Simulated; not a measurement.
## SmGa2, first-principles data

SmGa$_{2}$:
```
SmGa2
1.0
    4.44716     0.00000     0.00000
   -2.22358     3.85135     0.00000
    0.00000     0.00000     3.67811
Sm Ga
1 2
Cartesian
  0.00000   0.00000   0.00000
  0.00000   2.56757   1.83906
  2.22358   1.28378   1.83906
```
Starting moments (μB, in the order of the atoms Sm Ga Ga): 6.0 0.0 0.0.

Space group P6/mmm (No. 191); conventional cell a = 4.447 Å, b = 4.447 Å, c = 3.678 Å, α = 90.00°, β = 90.00°, γ = 120.00°.

Method: PBEsol (plane waves, PAW). The cell and atoms are relaxed at this level. Other levels are named where they apply.

Cell and energy:

```yaml
volume_per_atom: 21.00 Å³
density: 7.64 g/cm³
```

Electronic structure:

```yaml
electronic_character: metallic (no gap)
Density of states at the Fermi level: 4.0 states/eV per atom (mean over ±0.08 eV)
```

Magnetism:

```yaml
magnetic_order: ferromagnetic
net_moment: 2.02 μB per atom
```

Charges:

```yaml
bader_charges: Sm +1.09, Ga -0.54 e
```

The workflow started from an entry of the Crystallography Open Database (COD). Its standing as an ambient phase is unchecked. Symmetry was held in the PBEsol relaxation; its stability against distortions is not shown here. Magnetic state: ferromagnetic, the only order run, not a proven ground state. The cell computed holds one magnetic atom, so no antiferromagnetic order was within reach. Caveat: open 4f shells can settle in a state that is not the lowest. The program gave a warning on the electronic state, which may not be the lowest. No Hubbard U is applied. The Sm moment near 6 μB is a spin moment only, without the orbital part, and is close to that of a divalent 4f⁶ ion; a trivalent 4f⁵ ion would have about 5 μB of spin. The relaxed cell is far from the measured one filed in COD (a = 4.235 Å, c = 4.183 Å): c is much too short and a too long, though the volume is close. All values here belong to this flattened cell, not to the measured structure. Scalar-relativistic: spin–orbit coupling is off unless named, which matters more the heavier the elements.

Potentials: the later of the program's two PAW sets.
